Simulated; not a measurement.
The start is a generated trial cell of AlFe in the AFLOW prototype AB_hP12_194_df_ce (B18, as in CuS). A full variable-cell relaxation at zero pressure is run with PBE (plane waves to 420 eV, PAW, scalar-relativistic). The first steps use a coarse 9×9×2 k-mesh.

Starting cell:
```
AlFe
1.0
    3.38371     0.00000     0.00000
   -1.69186     2.93038     0.00000
    0.00000     0.00000    13.94164
Al Fe
6 6
Direct
  0.33333   0.66667   0.75000
  0.66667   0.33333   0.25000
  0.33333   0.66667   0.10724
  0.66667   0.33333   0.60724
  0.66667   0.33333   0.89276
  0.33333   0.66667   0.39276
  0.33333   0.66667   0.25000
  0.66667   0.33333   0.75000
  0.00000   0.00000   0.06370
  0.00000   0.00000   0.56370
  0.00000   0.00000   0.93630
  0.00000   0.00000   0.43630
```
Spin-polarised start, with parallel moments on Fe.

By how much does the energy per atom fall from start to end?

About 2.4 eV/atom.

How does the volume per atom move from start to end?

+12.9 %, from 11.52 to 13.01 Å³/atom.

How do the shortest distances between atoms change?

The closest pairs of elements (up to four, under 3.6 Å), start → end: Fe–Fe 1.78 → 2.55 Å; Al–Fe 1.95 → 2.32 Å; Al–Al 2.79 → 2.47 Å.

Is the relaxed structure metallic? Give its gap.

Zero (metallic).

What magnetic moments remain?

Net 0.93 μB/atom, ferromagnetic.

Write out the relaxed structure.


Space group P6₃/mmc (No. 194); a = b = 4.181 Å, c = 10.311 Å, α = β = 90.00°, γ = 120.00°

```tsv
atom	site	symmetry	x	y	z
Al	2d	-6m2	0.6667	0.3333	0.2500
Al	4f	3m.	0.3333	0.6667	0.0251
Fe	2c	-6m2	0.3333	0.6667	0.2500
Fe	4e	3m.	0.0000	0.0000	0.1261
```

The space group stays P6₃/mmc (No. 194) (the run could not lower it), with 12 atoms in the primitive magnetic cell. Final values are on a 10×10×4 k-mesh of the relaxed cell. The start holds a very short contact (Fe–Fe 1.78 Å). Spin state reached: ferromagnetic (net 0.93 μB/atom), from parallel starting moments; other spin orders were not run from this start.

The run could not lose the symmetry of its start, so the end can be a saddle point.

The relaxed structure here is a generated cell of AlFe: the first start was made by placing the elements on the sites of a structure type, and the end was not matched to a known phase here, so it may be hypothetical. Known forms of AlFe include space group No. 221.
